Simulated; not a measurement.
Level of theory: DFT, r²SCAN, scalar-relativistic, no spin polarisation; plane waves to 600 eV with PAW datasets, Γ-centred 6×6×6 mesh, 0.05 eV Gaussian smearing. The datasets are the program's generated set soft_2.

The calculation on XCl, where X is one element, gave:

```json
{
  "Space group": "Pm-3m (No. 221)",
  "Conventional cell": "a = 4.231 Å, b = 4.231 Å, c = 4.231 Å, α = 90.00°, β = 90.00°, γ = 90.00°",
  "Volume": "37.87 Å³/atom",
  "Band gap": "5.27 eV",
  "Smallest direct gap": "5.27 eV",
  "Bader charges": "X 0.86; Cl -0.86 e",
  "Formation energy from the elements (0 K, uncorrected)": "-2.18 eV/atom",
  "Bulk modulus (Birch–Murnaghan)": "17.8 GPa",
  "Pressure derivative B0′": "5.3",
  "Shear modulus (Hill)": "10.3 GPa",
  "Young's modulus": "26 GPa",
  "Poisson's ratio": "0.26",
  "Elastically stable": "yes"
}
```

Sites: X on 1a, Cl on 1b.

Q: Which element is X?
A. Ac
B. Fr
C. At
D. Ra

A: B. X is Fr, so the compound is FrCl.

The cell came from substitution into a structure type; whether the compound takes it is for experiment to say.

Semilocal functionals underestimate band gaps, commonly by a third or more. No spin–orbit coupling, a notable omission for heavy elements.

Wall time of the runs with 2 atoms in the input, where recorded: r2SCAN single point (6 runs), 12 to 46 s each; r2SCAN elastic-constant run, 80 s. They ran on 2 threads (processor not recorded). The times give a sense of scale, and aren't a controlled comparison. The program was a development build.
